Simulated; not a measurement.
**Data sheet: ZrN (DFT)**

ZrN:
```
ZrN
1.0
    3.16345     0.00000     0.00000
   -1.58173     2.73963     0.00000
    0.00000     0.00000     5.43907
Zr N
2 2
Direct
  0.66667   0.33333   0.75000
  0.33333   0.66667   0.25000
  0.00000   0.00000   0.00000
  0.00000   0.00000   0.50000
```

Space group P6_3/mmc (No. 194), NiAs type; conventional cell a = b = 3.163 Å, c = 5.439 Å, α = β = 90.00°, γ = 120.00°.

Method: plane-wave PAW PBEsol. Structure relaxed to zero pressure with the same functional. Other levels are named where they apply.

Cell and energy:

```yaml
volume_per_atom: 11.78 Å³
density: 7.41 g/cm³
Formation energy from the elements (no fitted shifts): -1.88 eV/atom
```

Electronic structure:

```yaml
electronic_character: metallic (no gap)
Density of states at the Fermi level: 0.26 states/eV per atom (mean over ±0.08 eV)
Gap with spin–orbit coupling: none (metallic)
```

Mechanics:

```yaml
Bulk modulus (Birch–Murnaghan fit): 264 GPa
Pressure derivative B′: 4.2
Elastic constants (relaxed ions, GPa): C11 = 504, C12 = 149, C13 = 132, C33 = 545, C44 = 127
mechanical_stability: stable (all eigenvalues of C positive)
hill_bulk_and_shear_moduli: 264 and 160 GPa
Young's modulus: 399 GPa
Poisson's ratio: 0.25
debye_temperature_from_the_elastic_constants: 674 K
```

Phonons:

```yaml
highest_zone_centre_frequency: 644 cm⁻¹
zone_centre_stability: no imaginary mode at Γ
```

The first step of the workflow began from a Materials Project structure, measured or hypothetical; the Crystallography Open Database copy checked does not list it. It is not the phase usual at ambient conditions (space group No. 225). The PBEsol relaxation kept the symmetry of its start. No spin polarisation was allowed. As this level gives no gap, shear constants depend on the k-mesh and smearing (Fermi–Dirac, 0.1 eV here). As this level gives no gap, phonon frequencies hold no LO–TO term and depend on the k-mesh and smearing (Fermi–Dirac, 0.1 eV here). The references are the lowest solids computed at this level, not always the standard phases (solids in place of the gases). Spin–orbit coupling is left out wherever it is not named.

Potentials: the later of the program's two PAW sets.
